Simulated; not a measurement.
TaN (P-6m2), relaxed and computed with several functionals (plane waves, PAW).

| functional | a (Å) | c (Å) | V (Å³/atom) | ΔH_f (eV/atom) | B₀ by P(V) fit (GPa) |
|---|---|---|---|---|---|
| LDA | 2.907 | 2.852 | 10.43 | -1.51 | 380 |
| PBEsol | 2.924 | 2.871 | 10.63 | -1.33 | 362 |
| r²SCAN | 2.936 | 2.884 | 10.77 | -1.33 | 359 |

Not the usual ambient phase: TaN, P-6m2 (Ta on 1b, N on 1e). All cells were relaxed under the symmetry of their starts (and spin orders); stability against distortions was not tested throughout. Rows with no word on spin ran without spin polarisation. Spin–orbit coupling is left out wherever it is not named.

Potentials: the later of the program's two PAW sets.

The program is a plane-wave DFT code.

Formation energies count from the lowest solids of the elements computed at the same level, not from gases.
